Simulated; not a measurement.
## HfSn₂O₆ and its competing phases

Theory: DFT PBE, scalar-relativistic, plane waves, PAW. Settings: cutoff 420 eV, Γ-centred meshes spaced at most about 0.3 Å⁻¹ (2π included), Gaussian smearing. No spin polarisation.

The zero of energy is the elements' standard structures at the same level (O₂ as a molecule); no fitted shifts are applied. The references include grey tin.

These are static total energies at zero pressure. Spin–orbit coupling, which can matter for Hf, is left out.

The competitors are the elements and 11 reference phases of this chemical system (from databases or known types, among them Hf3Sn, Hf5Sn3, Hf5Sn4, HfO2, HfSn, HfSn2, Sn2O, Sn3O), relaxed at the same level; other known phases may be missing.

The candidate was reached from: Hf and Sn ordered on fluorite sites.

```yaml
crystal:
  lattice:
    - [-1.81406, 1.81406, 7.69458]
    - [1.81406, -1.81406, 7.69458]
    - [1.81406, 1.81406, -7.69458]
  atoms:
    - { symbol: Hf, position: [0.00000, 0.00000, 0.00000] }
    - { symbol: Sn, position: [0.66651, 0.66651, 0.00000] }
    - { symbol: Sn, position: [0.33349, 0.33349, 0.00000] }
    - { symbol: O, position: [0.75000, 0.25000, 0.50000] }
    - { symbol: O, position: [0.41725, 0.91725, 0.50000] }
    - { symbol: O, position: [0.08275, 0.58275, 0.50000] }
    - { symbol: O, position: [0.91725, 0.41725, 0.50000] }
    - { symbol: O, position: [0.58275, 0.08275, 0.50000] }
    - { symbol: O, position: [0.25000, 0.75000, 0.50000] }
```

Problem. Where does it stand against these competitors?

Solution. Not stable. Its formation energy is -2.010 eV/atom. The lowest competing mixture at this composition is this:

```tsv
phase	space group	source	share of atoms	ΔE_f (eV/atom)
HfO2	P2_1/c (No. 14)	Materials Project	0.3333	-3.461
SnO2	P4_2/mnm (No. 136)	Materials Project	0.6667	-1.612
```

The mixture lies at -2.228 eV/atom, and the candidate lies 0.22 eV/atom above it. The candidate matches no cell in the subsets of the Crystallography Open Database and the Materials Project at hand. A phase this far over the hull is unlikely to be made.
